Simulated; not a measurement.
Mg$_{2}$Ga$_{5}$:
Space group I4/mmm (No. 139); a = b = 8.5812 Å, c = 7.0502 Å, α = β = γ = 90.00°

| atom | site | symmetry | x | y | z |
|---|---|---|---|---|---|
| Mg | 8h | m.2m | 0.2992 | 0.2992 | 0.0000 |
| Ga | 16n | .m. | 0.0000 | 0.2983 | 0.1822 |
| Ga | 4e | 4mm | 0.0000 | 0.0000 | 0.2933 |
(The calculation used a cell of 14 atoms; values per cell refer to that cell.)

Relaxed with r²SCAN.

Problem. Which orbitals make up the states near the Fermi level in r²SCAN in a plane-wave PAW code?

Solution. Within 0.5 eV of the Fermi level: Ga 4p 80 %, Ga 4s 12 %. Projections are on Löwdin-orthogonalised atomic valence shells; empty p or d shells of many metals are not among them.

Problem. Tabulate the density of states.

Solution. States/eV per cell of 14 atoms, in 0.25 eV bins, energy from the Fermi level.

| E (eV) | total | Ga 4p | Ga 4s | Mg 3s |
|---|---|---|---|---|
| -7.85 | 3.49 | 1.39 | 1.93 | 0.12 |
| -7.60 | 3.03 | 1.16 | 1.76 | 0.07 |
| -7.35 | 2.63 | 0.97 | 1.58 | 0.05 |
| -7.10 | 2.10 | 0.73 | 1.31 | 0.03 |
| -6.85 | 2.01 | 0.83 | 1.09 | 0.06 |
| -6.60 | 3.66 | 1.83 | 1.64 | 0.15 |
| -6.35 | 4.13 | 2.12 | 1.80 | 0.16 |
| -6.10 | 3.56 | 1.85 | 1.56 | 0.11 |
| -5.85 | 3.46 | 1.74 | 1.58 | 0.09 |
| -5.60 | 2.83 | 1.45 | 1.28 | 0.06 |
| -5.35 | 2.55 | 1.30 | 1.17 | 0.04 |
| -5.10 | 2.97 | 1.52 | 1.36 | 0.05 |
| -4.85 | 2.61 | 1.42 | 1.08 | 0.07 |
| -4.60 | 2.74 | 1.72 | 0.85 | 0.13 |
| -4.35 | 3.65 | 2.37 | 1.05 | 0.18 |
| -4.10 | 3.68 | 2.60 | 0.80 | 0.23 |
| -3.85 | 3.83 | 2.69 | 0.86 | 0.21 |
| -3.60 | 4.01 | 2.89 | 0.81 | 0.24 |
| -3.35 | 3.93 | 2.94 | 0.70 | 0.22 |
| -3.10 | 4.69 | 3.58 | 0.80 | 0.23 |
| -2.85 | 4.94 | 3.85 | 0.78 | 0.21 |
| -2.60 | 4.46 | 3.56 | 0.62 | 0.19 |
| -2.35 | 5.47 | 4.42 | 0.73 | 0.20 |
| -2.10 | 5.52 | 4.55 | 0.66 | 0.17 |
| -1.85 | 4.88 | 4.06 | 0.55 | 0.13 |
| -1.60 | 6.54 | 5.51 | 0.68 | 0.17 |
| -1.35 | 5.73 | 4.89 | 0.53 | 0.15 |
| -1.10 | 5.05 | 4.30 | 0.48 | 0.11 |
| -0.85 | 4.21 | 3.55 | 0.43 | 0.09 |
| -0.60 | 4.56 | 3.91 | 0.40 | 0.10 |
| -0.35 | 4.77 | 4.09 | 0.43 | 0.09 |
| -0.10 | 3.05 | 2.43 | 0.38 | 0.11 |
| 0.15 | 2.86 | 2.18 | 0.40 | 0.11 |
| 0.40 | 2.49 | 1.77 | 0.42 | 0.13 |
| 0.65 | 4.12 | 2.34 | 1.08 | 0.36 |
| 0.90 | 4.55 | 2.46 | 1.17 | 0.50 |
| 1.15 | 4.04 | 2.18 | 1.01 | 0.47 |
| 1.40 | 4.72 | 2.42 | 1.21 | 0.60 |
| 1.65 | 5.69 | 2.98 | 1.43 | 0.65 |
| 1.90 | 5.49 | 2.95 | 1.36 | 0.56 |
| 2.15 | 5.79 | 3.25 | 1.31 | 0.53 |
| 2.40 | 5.91 | 3.42 | 1.16 | 0.57 |
| 2.65 | 6.03 | 3.43 | 1.10 | 0.65 |
| 2.90 | 5.79 | 3.33 | 0.99 | 0.61 |
| 3.15 | 6.21 | 3.56 | 1.01 | 0.65 |
| 3.40 | 6.08 | 3.48 | 0.93 | 0.65 |
| 3.65 | 6.47 | 3.70 | 0.89 | 0.67 |
| 3.90 | 6.24 | 3.58 | 0.83 | 0.60 |
| 4.15 | 6.08 | 3.38 | 0.77 | 0.61 |
| 4.40 | 6.12 | 3.37 | 0.74 | 0.59 |
| 4.65 | 6.74 | 3.78 | 0.79 | 0.57 |

The workflow started from a Materials Project entry (that database holds measured and hypothetical structures alike); the Crystallography Open Database copy checked does not list it. Its standing as an ambient phase is unchecked. The cell was relaxed with r²SCAN under the symmetry of its start; whether a distortion lowers the energy is not shown. Axis ratios of metals converge slowly with the k-mesh, so a and c are less sure than the volume. Scalar-relativistic: spin–orbit coupling is off unless named, which matters more the heavier the elements.

Potentials: the later of the program's two PAW sets.
